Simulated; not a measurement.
**TaAl: computed property card**

TaAl:
```yaml
crystal:
  lattice:
    - [0.00000, 2.61558, 2.61558]
    - [2.61558, 0.00000, 2.61558]
    - [2.61558, 2.61558, 0.00000]
  atoms:
    - { symbol: Ta, position: [0.00000, 0.00000, 0.00000] }
    - { symbol: Al, position: [0.50000, 0.50000, 0.50000] }
```

Space group Fm-3m (No. 225), rock salt; conventional cell a = b = c = 5.231 Å, α = β = γ = 90.00°.

Method: PBEsol in a plane-wave PAW code. Structure relaxed to zero pressure with the same functional. Other levels are named where they apply.

**Cell and energy**

| Item | Result |
|---|---|
| Volume per atom | 17.89 Å³ |
| Density | 9.65 g/cm³ |
| Formation energy from the elements (no fitted shifts) | 0.54 eV/atom |

**Electronic structure**

| Quantity | Result |
|---|---|
| Electronic character | metallic (no gap) |
| Density of states at the Fermi level | 0.34 states/eV per atom (mean over ±0.08 eV) |
| Gap with spin–orbit coupling | none (metallic) |

**Mechanics**

| Property | Result |
|---|---|
| Bulk modulus (Birch–Murnaghan fit) | 130 GPa |
| Pressure derivative B′ | 4.0 |
| Elastic constants (relaxed ions, GPa) | C11 = 352, C12 = 19.4, C44 = -4.4 |
| Mechanical stability | unstable (C has a negative eigenvalue) |

**Phonons**

| Property | Result |
|---|---|
| Highest zone-centre frequency | 381 cm^-1 |
| Zone-centre stability | no imaginary mode at Γ |

The start of the workflow was typed in or built on a structure type; neither database checked (COD, Materials Project) lists it. Its standing as an ambient phase is unchecked. The cell was relaxed with PBEsol under the symmetry of its start. The run is not spin-polarised. Its formation energy is positive at this level, so the cell may be metastable or incomplete. As this level gives no gap, shear constants depend on the k-mesh and smearing (Fermi–Dirac, 0.1 eV here). As this level gives no gap, phonon frequencies hold no LO–TO term and depend on the k-mesh and smearing (Fermi–Dirac, 0.1 eV here). The references are the lowest solids computed at this level, not always the standard phases. Scalar-relativistic: spin–orbit coupling is off unless named, which matters more the heavier the elements.

Potentials: the earlier of the program's two PAW sets. The files were generated under PBE; for other functionals the program regenerates the frozen cores, and for LDA and PBEsol the local potential too.
